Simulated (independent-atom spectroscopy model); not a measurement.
# Core-loss edges of Ag₂P₂PbO₇

Material: Ag₂P₂PbO₇, density 5.586 g/cm³ (from a DFT-relaxed cell). Simulated for a thin specimen: atoms × partial cross section (first Born approximation, Dirac-Hartree-Slater continuum), single scattering, no white lines or giant resonances. The tabulated P 2p energy lies about 5 eV above that of elemental phosphorus, near the values of phosphates. Listed are K, p, d and f edges from 35 to 3200 eV; where a pair is split by more than 0.35 of the window only the lower edge is given, and overlap of windows is ignored.

Conditions: 200 keV beam, collection semi-angle 10 mrad, window 200 eV.

```
edge (eV)  assignment  relative intensity  cross section (b)
       58     Ag N2,3                67.6              50300
       83     Pb O2,3                23.4              34700
      135      P L2,3               100.0              74400
      137     Pb N6,7                30.4              45200
      368     Ag M4,5                30.7              22900
      412     Pb N4,5                 2.4               3550
      532         O K                 9.6               2050
      573     Ag M2,3                 3.2               2400
      644       Pb N3                0.54                801
     2146         P K               0.083               61.8
     2484       Pb M5                0.10                153
```
